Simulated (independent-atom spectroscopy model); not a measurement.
Model calculation of the angle-resolved photoelectron peak ratio of a uniform film on a substrate, with effective attenuation lengths from TPP-2M inelastic mean free paths (nominal band gaps) corrected for elastic scattering by the single-scattering albedo, Dirac-Hartree-Slater cross sections, magic-angle geometry in the dipole approximation. Angles are from the surface normal. Film MgO (3.58 g/cm³) on Si (2.33 g/cm³), photon energy 1486.7 eV, peaks Mg 1s (film) and Si 2s (substrate).

Attenuation lengths: 0.545 nm for the film peak in the film, 2.71 nm for the substrate peak in the film and 2.75 nm in the substrate.

Q: The model is R = R∞·[1 − exp(−d/(L_f cos θ))]/exp(−d/(L_s cos θ)), with L_f and L_s the lengths of the film and substrate peaks in the film, and R∞ = 2.542 the ratio of the two bulk signals. How thick is the film?

| emission angle (°) | film/substrate ratio |
| --- | --- |
| 0 | 1.60 |
| 10 | 1.62 |
| 20 | 1.68 |
| 30 | 1.79 |
| 40 | 1.97 |
| 45 | 2.10 |
| 50 | 2.26 |
| 55 | 2.46 |

A: d = 0.42 nm. At normal emission 1 − exp(−d/L_f) = 0.537 and exp(−d/L_s) = 0.856, which gives R ≈ 1.60.
